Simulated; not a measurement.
TlI in space group Cmcm (No. 63; Tl on 4c, I on 4c) under volume change, PBE in a plane-wave PAW code, shape and atoms relaxed at each volume.

```json
[
 {"V (Å³/atom)": "38.629", "E − E(relaxed) (meV/atom)": "(withheld)", "P (GPa)": "(withheld)"},
 {"V (Å³/atom)": "39.903", "E − E(relaxed) (meV/atom)": "5.2", "P (GPa)": "0.73"},
 {"V (Å³/atom)": "41.176", "E − E(relaxed) (meV/atom)": "1.2", "P (GPa)": "0.31"},
 {"V (Å³/atom)": "42.450", "E − E(relaxed) (meV/atom)": "0.0", "P (GPa)": "0.00"},
 {"V (Å³/atom)": "43.723", "E − E(relaxed) (meV/atom)": "0.9", "P (GPa)": "-0.20"},
 {"V (Å³/atom)": "44.997", "E − E(relaxed) (meV/atom)": "(withheld)", "P (GPa)": "(withheld)"},
 {"V (Å³/atom)": "46.270", "E − E(relaxed) (meV/atom)": "5.3", "P (GPa)": "-0.29"}
]
```

Problem. Complete the blanks.

Solution. 
- 44.997, E − E(relaxed) (meV/atom): 2.9
- 44.997, P (GPa): -0.29
- 38.629, E − E(relaxed) (meV/atom): 13.1
- 38.629, P (GPa): 1.27

Problem. What does a third-order Birch–Murnaghan fit give for V₀, B₀ and B′?

Solution. V₀ = 42.50 Å³/atom, B₀ = 7.5 GPa, B′ = 13.9.

The first step of the workflow began from a Materials Project structure, measured or hypothetical; the Crystallography Open Database files this formula in space group No. 63, but the cells were not matched. Its standing as an ambient phase is unchecked. The cell was relaxed with PBE under the symmetry of its start; whether a distortion lowers the energy is not shown. A crystal of weakly bound layers computed without a dispersion correction: the cell and the soft elastic constants depend strongly on that. Scalar-relativistic: spin–orbit coupling is off unless named, which matters more the heavier the elements.

Potentials: the later of the program's two PAW sets.
